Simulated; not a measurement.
Input file for the unnamed code:

Unnamed-code input:
```yaml
crystal:
  lattice:
    - [4.6147764054, 0.0, 0.0]
    - [0.0, 4.6147764054, 0.0]
    - [0.0, 0.0, 4.6147764054]
  atoms:
    - { symbol: V, position: [0.0, 0.5, 0.75] }
    - { symbol: V, position: [0.0, 0.5, 0.25] }
    - { symbol: V, position: [0.75, 0.0, 0.5] }
    - { symbol: V, position: [0.25, 0.0, 0.5] }
    - { symbol: V, position: [0.5, 0.75, 0.0] }
    - { symbol: V, position: [0.5, 0.25, 0.0] }
    - { symbol: Fe, position: [0.5, 0.5, 0.5] }
    - { symbol: Fe, position: [0.0, 0.0, 0.0] }
kpoints:
  mp_grid: { grid: [9, 9, 9] }
hamiltonian:
  xc: r2scan
  pseudopotentials: { kind: paw }
scf:
  occupations: { method: gaussian, width: 0.1 }
relax:
  f_tol: 0.01
  max_steps: 60
  cell: { stress_tol: 0.015 }
output: { eigenvalues: true }
```

Output (shortened):

```
Relaxation: its limit of steps is 60 (relax.max_steps)
Pseudopotentials: kind: paw
Pseudopotential: V, paw, valence charge 13
Pseudopotential: Fe, paw, valence charge 16
Functional definition: r2SCAN
Crystal: 8 atoms, lattice volume = 98.277 Å³
Basis set: ecut = 500 eV, 2517 PW (Γ), exchange–correlation on 144×144×144 points (64 copies of the dense FFT grid, shifted against one another)
Bands: 66, of which v1, the nominal top of the filled ones, is band 55 counted from 1 (54 counted from 0)
Symmetry: 48 space group operations
Space group: Pm-3n (ITA 223), of the structure as read, at distance tolerance 4.6e-5 Å
k-points: 35 of 729
PAW frozen core: V, regenerated for the run's functional
PAW frozen core: Fe, regenerated for the run's functional
Initial wavefunctions: pseudopotential atomic-orbital guess
Eigensolver: davidson
Functional: x = r2scan, c = r2scan; τ floored in thin density (d = 2e-4 eV/Å³)
all-band conjugate gradients solve this SCF's bands
SCF 1 converged in 10 iterations: F = -26474.693903 eV  dr2 = 2.69e-8
relax step   1: F+E_penalty+E_count = -26474.69390296 eV  Δ(F+E_penalty+E_count) = +0.000e0 eV  max|allowed force component| = 2.096e-17 eV/Å  Δτ_max = 0.0000 Å  P = +0.032 GPa  Ω = 98.277 Å³  (10 SCF iters, dr2 threshold 1.00e-7 eV, accepted)
density extrapolation: transplant  |δρ|_rms = 5.198e-2 e/Å³  SAD shift = 2.400e-4 e/Å³
Crystal: 8 atoms, lattice volume = 98.290 Å³
Initial density: handed on by an earlier stage of this run
Initial wavefunctions: those handed on with the density
SCF 2 converged in 6 iterations: F = -26474.693897 eV  dr2 = 2.63e-10
relax step   2: F+E_penalty+E_count = -26474.69389742 eV  Δ(F+E_penalty+E_count) = +5.545e-6 eV  max|allowed force component| = 4.452e-17 eV/Å  Δτ_max = 0.0000 Å  P = +0.001 GPa  Ω = 98.290 Å³  energy of the carried Pulay correction = -6.938e-6 eV  (6 SCF …
Crystal: 8 atoms, lattice volume = 98.290 Å³
Initial wavefunctions: pseudopotential atomic-orbital guess (no wavefunctions were taken with the density)
SCF 3 converged in 6 iterations: F = -26474.693897 eV  dr2 = 9.21e-13
relax step   3: F+E_penalty+E_count = -26474.69389742 eV  Δ(F+E_penalty+E_count) = -1.419e-10 eV  max|allowed force component| = 4.568e-17 eV/Å  Δτ_max = 0.0000 Å  P = +0.001 GPa  Ω = 98.290 Å³  stress off target by 1.40e-3 GPa  SCF on the basis re-selected …
SCF converged after 6 iterations
Free energy (F): -26474.693897 eV
Harris-Foulkes:  -26474.693897 eV  (|F-HF|=0.00e0)
Internal energy: -26474.658092 eV  (E = F + TS)
E sigma→0 (E₀):  -26474.675995 eV
Entropy (-TS):   -0.035805 eV (-4.476 meV/atom)
Fermi energy:    17.964819 eV
--- Per-component energies (eV) ---
  E_band       = -1341.510839
  E_kinetic    = 2734.886633
  E_local      = -9440.539637  (includes V_loc(G=0)·N_el)
  E_nonlocal   = 151.538918
  E_hartree    = 4211.550846
  E_xc         = -993.260906
  E_vxc        = -1453.356920  (∫ρ·V_xc dr)
  E_paw        = -9475.408503  (= ΣΔE_a)
  E_vpaw       = -1856.422145  (= ΣTr[D̂ρ^β])
  E_aug_tail   = 0.001574  (compensation charges beyond the density's cutoff)
  E_vtau       = 99.279141  (kinetic-family band-sum trace: ∫τ·v_τ [+ j·A + Jᵃ·Aᵃ] dr)
  E_ewald      = -13661.253381
  E_core_change = -2.173635  (= ΣΔE_core)
  E_smearing   = -0.035805  (= −TS)
  E_closure    =  0.000000  (closes the sum)
  Σ components = -26474.693897   (vs F -26474.693897, Δ=0.00e0)
--- Forces (eV/Å), atoms counted from 1 ---
  atom   1  V      0.00000000     0.00000000     0.00000000
  atom   2  V      0.00000000     0.00000000     0.00000000
  atom   3  V      0.00000000     0.00000000     0.00000000
  atom   4  V      0.00000000     0.00000000     0.00000000
  atom   5  V      0.00000000     0.00000000     0.00000000
  atom   6  V      0.00000000     0.00000000     0.00000000
  atom   7  Fe     0.00000000     0.00000000     0.00000000
  atom   8  Fe     0.00000000     0.00000000     0.00000000
  max |Σ_I F_I| component: 9.25e-18 eV/Å
--- Stress (GPa, compression-positive) ---
        0.001396       0.000000       0.000000
        0.000000       0.001396       0.000000
        0.000000       0.000000       0.001396
  P = ⅓ Tr σ = 0.0014 GPa (0.014 kbar)
  The stress holds the Pulay correction. Without it, at fixed plane waves, as pw.x and ABINIT print it: P = -0.0833 GPa
  The stress includes an estimate of the error left by incomplete SCF convergence (largest component  0.0000 GPa …
--- Band table (eV; the first three rows and the last of 35) ---
  k-point 0: bands = ["-72.0624", "-72.0622", "-48.5976", "-48.4990", "-48.4990", "-48.2377", "-48.2377", "-48.2377", "-36.7578", "-36.7578", "-36.7578", "-36.7566", "-36.7566", "-36.7566", "-21.9829", "-21.9829", "-21.8243", "-21.4012", "-21.4012", …
  k-point 1: bands = ["-72.0624", "-72.0622", "-48.5929", "-48.5013", "-48.4931", "-48.2466", "-48.2377", "-48.2377", "-36.7578", "-36.7578", "-36.7575", "-36.7567", "-36.7567", "-36.7564", "-21.9810", "-21.9570", "-21.8092", "-21.3999", "-21.3999", …
  k-point 2: bands = ["-72.0624", "-72.0622", "-48.5805", "-48.5080", "-48.4749", "-48.2718", "-48.2377", "-48.2377", "-36.7577", "-36.7577", "-36.7569", "-36.7568", "-36.7568", "-36.7560", "-21.9754", "-21.9265", "-21.7188", "-21.3970", "-21.3970", …
  k-point 34: bands = ["-72.0623", "-72.0623", "-48.4194", "-48.4097", "-48.4097", "-48.3632", "-48.3632", "-48.3565", "-36.7562", "-36.7561", "-36.7561", "-36.7559", "-36.7559", "-36.7558", "-21.3480", "-21.3340", "-21.3340", "-21.3310", "-21.3112", …
  band table: 66 of 66 bands, residual norms ≤ 1.0e-3 eV
--- Relaxed structure (2 steps of the walk, 2 accepted, 1 SCFs on fresh bases) ---
  F+E_penalty+E_count = -26474.69389742 eV   max|allowed force component| = 4.568e-17 eV/Å   (the final SCF, on the basis selected at the relaxed cell)
to start a new deck from the relaxed geometry:
  cell:  # Å, volume = 98.2901 Å³
    - [4.614981838771342, 0.0, 0.0]
    - [0.0, 4.614981838771342, 0.0]
    - [0.0, 0.0, 4.614981838771342]
  atoms:
    - { symbol: V, position: [0.0, 0.5, 0.7499999999999999] }
    - { symbol: V, position: [0.0, 0.5, 0.25] }
    - { symbol: V, position: [0.7499999999999999, 0.0, 0.5] }
    - { symbol: V, position: [0.25, 0.0, 0.5] }
    - { symbol: V, position: [0.5, 0.7499999999999999, 0.0] }
    - { symbol: V, position: [0.5, 0.25, 0.0] }
    - { symbol: Fe, position: [0.5, 0.5, 0.5] }
    - { symbol: Fe, position: [0.0, 0.0, 0.0] }
```

Cost: very roughly 2.5 core-minutes on shared cores.

The first step of the workflow began from a Materials Project structure, measured or hypothetical; the Crystallography Open Database copy checked does not list it. Whether it is the stable phase at ambient conditions was not checked. The r²SCAN relaxation kept the symmetry of its start; its stability against distortions is not shown here. The run is not spin-polarised.

Potentials: the later of the program's two PAW sets.

The unnamed code is a plane-wave DFT program.
